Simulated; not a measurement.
Au:
```yaml
crystal:
  lattice:
    - [0.00000, 2.02317, 2.02317]
    - [2.02317, 0.00000, 2.02317]
    - [2.02317, 2.02317, 0.00000]
  atoms:
    - { symbol: Au, position: [0.00000, 0.00000, 0.00000] }
```

Relaxed with LDA. Special points in fractions of this cell's reciprocal vectors: Γ (0.000, 0.000, 0.000); X (0.500, 0.000, 0.500); U (0.625, 0.250, 0.625); K (0.375, 0.375, 0.750); L (0.500, 0.500, 0.500); W (0.500, 0.250, 0.750).

Q: List the band energies nearest the Fermi level at these points for LDA (plane waves, PAW).

A: In eV from the Fermi level; about four levels below and three above (degenerate sets whole), none deeper than 8.9 eV; … stands for higher levels left out; points with the same levels are listed once.

| k | below | above |
|---|---|---|
| Γ | -4.98 -4.98 -4.98 -3.36 -3.36 | … |
| X | -7.15 -2.12 -1.75 -1.75 | 0.74 … |
| U | -6.19 -4.10 -3.06 -2.23 | 3.70 … |
| L | -5.01 -5.01 -2.08 -2.08 -1.28 | … |
| W | -5.48 -5.48 -3.54 -1.74 | 4.62 … |

Space group Fm-3m (fcc (Cu type)). The cell was relaxed with LDA under the symmetry of its start. Scalar-relativistic: spin–orbit coupling is off unless named, which matters more the heavier the elements.

Potentials: the earlier of the program's two PAW sets. The files were generated under PBE; for other functionals the program regenerates the frozen cores, and for LDA and PBEsol the local potential too.
